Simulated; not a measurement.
## Sensitivity of the gradients in CsPbBr3 with Be replacing Pb to the input

This input was run with an electronic-structure code:

```yaml
crystal:
  lattice:
    - [-5.87, 5.87, 5.87]
    - [5.87, -5.87, 5.87]
    - [5.87, 5.87, -5.87]
  atoms:
    - { symbol: Cs, position: [0.0, 0.0, 0.0] }
    - { symbol: Cs, position: [0.5, 0.5, 0.0] }
    - { symbol: Cs, position: [0.5, 0.0, 0.5] }
    - { symbol: Cs, position: [0.0, 0.5, 0.5] }
    - { symbol: Be, position: [0.5, 0.5, 0.5] }
    - { symbol: Pb, position: [0.0, 0.0, 0.5] }
    - { symbol: Pb, position: [0.0, 0.5, 0.0] }
    - { symbol: Pb, position: [0.5, 0.0, 0.0] }
    - { symbol: Br, position: [0.5, 0.25, 0.25] }
    - { symbol: Br, position: [0.0, 0.75, 0.25] }
    - { symbol: Br, position: [0.0, 0.25, 0.75] }
    - { symbol: Br, position: [0.5, 0.75, 0.75] }
    - { symbol: Br, position: [0.25, 0.5, 0.25] }
    - { symbol: Br, position: [0.75, 0.0, 0.25] }
    - { symbol: Br, position: [0.75, 0.5, 0.75] }
    - { symbol: Br, position: [0.25, 0.0, 0.75] }
    - { symbol: Br, position: [0.25, 0.25, 0.5] }
    - { symbol: Br, position: [0.75, 0.75, 0.5] }
    - { symbol: Br, position: [0.75, 0.25, 0.0] }
    - { symbol: Br, position: [0.25, 0.75, 0.0] }
kpoints:
  mp_grid: { grid: [3, 3, 3] }
scf:
  occupations: { method: fermi_dirac, width: 0.01 }
hamiltonian:
  xc: pbe
  pseudopotentials: { kind: paw }
output:
  forces: true
  stress: true
  populations: true
  efg:
    quadrupole_moments_barn: { Cs: -0.00343, Be: 0.05288, Br: 0.2579 }
    contact_densities: true
```

```sh
dft run input.yaml --threads 1 --pin off --max-ram 2560MiB --backend cpu --events-out ev --progress --plain --runs-dir out
```

It converged. Of its output the block on the nuclei alone is shown, without the SCF iterations, energies, forces and stress (one atom of each set):

```
--- PAW observables at the nuclei: V_zz in 10²¹ V/m², potentials from the cell's mean, atoms counted from 1 ---
  atom   1  Cs V_zz =    -0.655527   η = 0.0000   by run symmetry: allowed   C_q = +0.0544 MHz
            electrostatic potential = -9371.758826 V   contact ρ = 1900598.541084 e/Å³
  atom   5  Be V_zz =    +0.000000   η = 0.0000   by run symmetry: forbidden   C_q = +0.0000 MHz
            electrostatic potential = -234.097749 V   contact ρ = 238.149178 e/Å³
  atom   6  Pb V_zz =    +4.342303   η = 0.0000   by run symmetry: allowed
            electrostatic potential = -17472.141279 V   contact ρ = 16532762.050657 e/Å³
  atom   9  Br V_zz =   +30.917188   η = 0.0000   by run symmetry: allowed   C_q = +192.7994 MHz
            electrostatic potential = -4905.679447 V   contact ρ = 293242.792821 e/Å³
  atom  10  Br V_zz =   +20.923018   η = 0.0000   by run symmetry: allowed   C_q = +130.4758 MHz
            electrostatic potential = -4905.768624 V   contact ρ = 293241.940065 e/Å³
```

**Question.** Can these gradients be trusted, and how do they compare with a run on standard settings?

**Answer.** As results of these settings, within the limits told below. Against the standard input the change is `kpoints.mp_grid.grid`: [2, 2, 2] → [3, 3, 3]. A site carries the number of its first atom; V_zz in 10²¹ V/m².

| site | atom | V_zz standard | η standard | V_zz here | η here |
| --- | --- | --- | --- | --- | --- |
| Cs | 1 | -0.63 | 0.00 | -0.66 | 0.00 |
| Be | 5 | 0.00 | – | 0.00 | – |
| Pb | 6 | 2.94 | 0.00 | 4.34 | 0.00 |
| Br9 | 9 | 31.1 | 0.00 | 30.9 | 0.00 |
| Br10 | 10 | 20.0 | 0.00 | 20.9 | 0.00 |

The largest change of V_zz is on Pb, from 2.94 to 4.34. In per cent, |V_zz| changes by +5 on Cs, +48 on Pb, -1 to +4 on Br (all sites that start above 0.5). That the mesh alone moves the values this far shows that they aren't yet converged in k-points. SCF iterations: 7 and 7.

On the reference run: The defect repeats with the cell of 20 atoms, so it feels its images: sites between two images don't show the values beside a lone defect, and zeros or small values of η there can come from the images' arrangement. Br carries a gradient in the pure host already, so the values there aren't the defect's effect alone. This high-symmetry form of CsPbBr3 is unstable when cold, to tilts of the octahedra. The symmetry of the cell holds that distortion back, wholly or in part, and it would change the field gradients, the more the larger the distortion. Spin–orbit coupling is left out, which by the program's warning shifts gradients at and beside heavy atoms such as Pb by some per cent, and by up to a factor of two. The neighbours have not yet relaxed around the defect (largest force 1.2 eV/Å), so a real crystal will differ.

Of two timed runs behind this (inputs of 20 atoms), the shorter needed 28 s of wall time and the longer 39 s, on one thread of Arm Neoverse V2. The machines were shared, so the times are rough. The program was a development build.
